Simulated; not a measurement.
TaTe:
```
TaTe
1.0
    3.41888     0.00000     0.00000
    0.00000     3.41888     0.00000
    0.00000     0.00000     3.41888
Ta Te
1 1
Direct
  0.00000   0.00000   0.00000
  0.50000   0.50000   0.50000
```

This is the PBE-relaxed structure.

Q: All from PBE in a plane-wave PAW code, unless another level is named. Predict the electronic character.

A: metallic (no gap).

Q: What about the formation energy from the elements (no fitted shifts)?

A: 0.21 eV/atom.

Q: Next, the density of states at the Fermi level?

A: 1.2 states/eV per atom (mean over ±0.08 eV).

Space group Pm-3m (CsCl type). The start of the workflow was typed in or built on a structure type; neither database checked (COD, Materials Project) lists it. Whether it is the stable phase at ambient conditions was not checked. Symmetry was held in the PBE relaxation; its stability against distortions is not shown here. No spin polarisation was allowed. Its formation energy is positive at this level, so the cell may be metastable or incomplete. With an odd number of electrons in the cell and no spin polarisation, the count alone makes it a metal. The references are the lowest solids computed at this level, not always the standard phases. Scalar-relativistic: spin–orbit coupling is off unless named, which matters more the heavier the elements.

Potentials: the later of the program's two PAW sets.
